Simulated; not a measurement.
Data:

CoMo:
```cif
data_CoMo
_chemical_formula_sum 'Co1 Mo1'
_space_group_name_H-M_alt 'P 1'
_space_group_IT_number 1
_cell_length_a 3.40832
_cell_length_b 3.40832
_cell_length_c 3.40832
_cell_angle_alpha 60.000
_cell_angle_beta 60.000
_cell_angle_gamma 60.000
loop_
_space_group_symop_operation_xyz
  'x, y, z'
loop_
_atom_site_label
_atom_site_type_symbol
_atom_site_fract_x
_atom_site_fract_y
_atom_site_fract_z
_atom_site_occupancy
Co1 Co 0.00000 0.00000 0.00000 1
Mo1 Mo 0.50000 0.50000 0.50000 1
```
The run is spin-polarised; directions of the spins, atom by atom: 0 0.

This is the r²SCAN-relaxed structure.

Problem. All from r²SCAN (plane waves, PAW), unless another level is named. Predict the density of states at the Fermi level.

Solution. 1.2 states/eV per atom (mean over ±0.08 eV).

Problem. Predict the formation energy from the elements (no fitted shifts).

Solution. 0.95 eV/atom.

Space group Fm-3m (rock salt). The start of the workflow was typed in or built on a structure type; neither database checked (COD, Materials Project) lists it. Its standing as an ambient phase is unchecked. The cell was relaxed with r²SCAN under the symmetry of its start. At this level the phase is mechanically unstable. Magnetic state: ferromagnetic, the only order run, not a proven ground state. Its formation energy is positive at this level, so the cell may be metastable or incomplete. Other orbital occupations within this spin state were not tried. The references are the lowest solids computed at this level, not always the standard phases. Spin–orbit coupling is left out wherever it is not named.

Potentials: the earlier of the program's two PAW sets.
